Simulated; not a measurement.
Polymorphs of Ti₂N, each relaxed with DFT-PBEsol with PAW potentials:

A: anti-anatase (I4_1/amd)
a = b = 4.106 Å, c = 8.774 Å, α = β = γ = 90.00°

| atom | site | symmetry | x | y | z |
|---|---|---|---|---|---|
| Ti | 8e | 2mm. | 0.0000 | 0.0000 | 0.2313 |
| N | 4a | -4m2 | 0.0000 | 0.0000 | 0.0000 |

B: anti-rutile (P4_2/mnm)
a = b = 4.902 Å, c = 3.003 Å, α = β = γ = 90.00°

| atom | site | symmetry | x | y | z |
|---|---|---|---|---|---|
| Ti | 4f | m.2m | 0.2971 | 0.2971 | 0.0000 |
| N | 2a | m.mm | 0.0000 | 0.0000 | 0.0000 |

Task: Put the candidates in order of energy per atom at 0 K, lowest first, for PBEsol.

Result: B (+0 meV/atom), A (+18 meV/atom)

Standing as an ambient phase not checked: A; B. All cells were relaxed under the symmetry of their starts (and spin orders); stability against distortions was not tested throughout. Rows with no word on spin ran without spin polarisation.

Energies hold the estimated change up to a 700 eV cutoff; steps of a few meV lie near the error of the meshes.

Potentials: the later of the program's two PAW sets.
